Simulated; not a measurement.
Zr (P6/mmm), relaxed with PBE (plane waves, PAW): a = b = 5.0427 Å, c = 3.1489 Å, α = β = 90.00°, γ = 120.00°.

- B₀ by P(V) fit (GPa) = 95.3

### Question
The same phase is relaxed and computed with r²SCAN in the same code. What are the cell and these values now?

### Answer
a = b = 5.0377 Å, c = 3.1587 Å, α = β = 90.00°, γ = 120.00°.

* **B₀ by P(V) fit (GPa)**: 97.1

Not the usual ambient phase: Zr, P6/mmm (Zr on 1a, Zr on 2d). All cells were relaxed under the symmetry of their starts (and spin orders); stability against distortions was not tested throughout. Rows with no word on spin ran without spin polarisation. Spin–orbit coupling is left out wherever it is not named.

Potentials: the earlier of the program's two PAW sets. The files were generated under PBE; for other functionals the program regenerates the frozen cores, and for LDA and PBEsol the local potential too.

The program is a plane-wave DFT code.
